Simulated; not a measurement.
K$_{2}$O (anti-fluorite) was relaxed and computed twice (plane waves, PAW), once with HSE06 and once with PBE.

|  | run 1 | run 2 |
|---|---|---|
| cell | a = b = c = 6.3955 Å, α = β = γ = 90.00° | a = b = c = 6.478 Å, α = β = γ = 90.00° |
| gap (eV) | 3.09 | 1.72 |
| B₀ by P(V) fit (GPa) | 31.1 | 27.0 |

Question: Which run used which functional?

Answer: Run 1 is HSE06, run 2 is PBE.

All cells were relaxed under the symmetry of their starts (and spin orders); stability against distortions was not tested throughout.

Potentials: the later of the program's two PAW sets.

The program is a plane-wave DFT code.
